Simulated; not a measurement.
### Question
Each is relaxed and computed with plane-wave PAW LDA. Which is the only metal?
A. Ta2O5, Cmmm (Ta on 4i, O on 4j, O on 4i, O on 2a)
B. TiSi, Cmmm (Ti on 2b, Si on 2d)
C. TiO2, Pbca (Ti on 8c, O on 8c, O on 8c)
D. SiO2, rutile

### Answer
B, TiSi, Cmmm (Ti on 2b, Si on 2d). TiSi: metal; TiO2: gap 2.32 eV (direct); SiO2: gap 5.81 eV (direct); Ta2O5: gap 2.14 eV (indirect). Not the usual ambient phase: SiO2, rutile. Standing as an ambient phase not checked: TiSi, Cmmm (Ti on 2b, Si on 2d); Ta2O5, Cmmm (Ta on 4i, O on 4j, O on 4i, O on 2a). All cells were relaxed under the symmetry of their starts (and spin orders); stability against distortions was not tested throughout. Rows with no word on spin ran without spin polarisation. Spin–orbit coupling is left out wherever it is not named.

Potentials: the later of the program's two PAW sets.
